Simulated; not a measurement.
The cell whose phonons are given is a generated cell of InSe: the first start was made by placing the elements on the sites of a structure type, and the end was not matched to a known phase here, so it may be hypothetical. Known forms of InSe include space group No. 194.

Phonons of a relaxed structure of InSe by density-functional perturbation theory (low response-accuracy setting, no LO–TO term) at Γ and zone-boundary points with q components 0 or ½ of the primitive reciprocal vectors. Calculation: PBEsol (plane waves to 420 eV, PAW, scalar-relativistic). Γ-centred k-mesh 14×14×14, Fermi–Dirac smearing 0.05 eV. The values are rounded to 5 cm⁻¹; in metals and narrow-gap cells they move by 10 % and more with mesh and smearing.

```
CELL_PARAMETERS angstrom
      0.00000     3.23244     3.23244
      3.23244     0.00000     3.23244
      3.23244     3.23244     0.00000
ATOMIC_POSITIONS crystal
  In 0.25000 0.25000 0.25000
  Se 0.00000 0.00000 0.00000
```

Space group F-43m (No. 216), zinc blende type.

```csv
q,wavenumbers (cm⁻¹; i marks imaginary)
Γ,"0 (×3), 140 (×3)"
"L (½, 0, 0)","70i, 15 (×2), 110, 125 (×2)"
"X (½, ½, 0)","30, 40 (×2), 120, 125 (×2)"
```

It is dynamically unstable: imaginary modes at L (½, 0, 0) (70i cm⁻¹).

Following the mode at L (½, 0, 0): The pattern moves In by 0.22, Se by 1.00 (largest amplitude of each element, relative to the largest of all) and lowers the symmetry to R3m (No. 160) in a cell of 4 atoms. On relaxation it does not go back: it reaches R3m (No. 160), 0.12 eV/atom below the parent; volume +0.2 %. The new group is polar.

```cif
data_In6Se6
_chemical_formula_sum 'In6 Se6'
_space_group_name_H-M_alt 'R3m :H'
_space_group_IT_number 160
_space_group_name_Hall 'R 3 -2"'
_cell_length_a 4.08295
_cell_length_b 4.08295
_cell_length_c 28.11730
_cell_angle_alpha 90.000
_cell_angle_beta 90.000
_cell_angle_gamma 120.000
loop_
_atom_site_label
_atom_site_type_symbol
_atom_site_symmetry_multiplicity
_atom_site_Wyckoff_symbol
_atom_site_fract_x
_atom_site_fract_y
_atom_site_fract_z
_atom_site_occupancy
In1 In 3 a 0.00000 0.00000 0.61086 1
In2 In 3 a 0.00000 0.00000 0.13094 1
Se1 Se 3 a 0.00000 0.00000 0.98733 1
Se2 Se 3 a 0.00000 0.00000 0.52087 1
```
(The calculation used a cell of 4 atoms; values per cell refer to that cell.)

No spin polarisation in the result.
